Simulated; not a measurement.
InAs (rock salt), relaxed with PBEsol (plane waves, PAW): a = b = c = 5.6517 Å, α = β = γ = 90.00°.

```
Quantity                              Result
------------------------------------  ------
ΔH_f (eV/atom)                         -0.06
B₀ by P(V) fit (GPa)                    71.7
K_Hill (GPa)                            71.5
G_Hill (GPa)                            29.5
highest Γ mode, no LO–TO term (cm⁻¹)     122
Θ_D (K)                                  242
```

Q: The same phase is relaxed and computed with PBE in the same code. What are the cell and these values now?

A: a = b = c = 5.750 Å, α = β = γ = 90.00°.

- ΔH_f (eV/atom): -0.04
- B₀ by P(V) fit (GPa): 60.6
- K_Hill (GPa): 60.9
- G_Hill (GPa): 26.0
- highest Γ mode, no LO–TO term (cm⁻¹): 108
- Θ_D (K): 230

Not the usual ambient phase: InAs, rock salt. All cells were relaxed under the symmetry of their starts (and spin orders); stability against distortions was not tested throughout. Spin–orbit coupling is left out wherever it is not named.

Potentials: the later of the program's two PAW sets.

The program is a plane-wave DFT code.

Formation energies count from the lowest solids of the elements computed at the same level, not from gases.
